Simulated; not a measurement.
Task: Name crystals whose computed values (PBEsol in a plane-wave PAW code) fall in these windows: electron conductivity mass (mₑ) 0.26 to 0.33; Θ_D (K) 330 to 440.

Result: 

```json
[
 {"crystal": "AlAs, zinc blende", "electron conductivity mass (mₑ)": "0.31", "Θ_D (K)": "382"},
 {"crystal": "AlAs, wurtzite", "electron conductivity mass (mₑ)": "0.29", "Θ_D (K)": "375"}
]
```
Others may fit too.

Not the usual ambient phase: AlAs, wurtzite. All cells were relaxed under the symmetry of their starts (and spin orders); stability against distortions was not tested throughout. Spin–orbit coupling is left out wherever it is not named.

Potentials: the later of the program's two PAW sets.
